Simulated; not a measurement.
HfO2:
Space group P2₁/c (No. 14); a = 5.0474 Å, b = 5.1399 Å, c = 5.2160 Å, α = 90.00°, β = 99.58°, γ = 90.00°

```json
[
 {"atom": "Hf", "site": "4e", "symmetry": "1", "x": "0.2778", "y": "0.0428", "z": "0.2083"},
 {"atom": "O", "site": "4e", "symmetry": "1", "x": "0.0729", "y": "0.3408", "z": "0.3378"},
 {"atom": "O", "site": "4e", "symmetry": "1", "x": "0.5537", "y": "0.2585", "z": "0.0187"}
]
```

Relaxed at zero pressure with LDA in a plane-wave PAW code.

Q: The volume is raised by 9 % and shape and atoms relax at that volume. What pressure results, and how do the axes share the change?

A: -15.7 GPa; a 3.3 %, b 1.9 %, c 3.9 %; the energy rises by 53 meV/atom.

Q: The gap sampled on the k-mesh is 3.94 eV before. And after?

A: 3.99 eV.

Q: Give the new structure.

A: 
Space group P2₁/c (No. 14); a = 5.2146 Å, b = 5.2350 Å, c = 5.4170 Å, α = 90.00°, β = 100.42°, γ = 90.00°

| atom | site | symmetry | x | y | z |
|---|---|---|---|---|---|
| Hf | 4e | 1 | 0.2738 | 0.0482 | 0.2107 |
| O | 4e | 1 | 0.0624 | 0.3222 | 0.3569 |
| O | 4e | 1 | 0.5426 | 0.2577 | 0.0326 |

The phase is kept; no other phase was compared at this pressure.

Space group P2_1/c. Symmetry was held in the LDA relaxation; of distortions, only those at the zone centre were tested. The run is not spin-polarised. Spin–orbit coupling is left out wherever it is not named.

Potentials: the later of the program's two PAW sets.
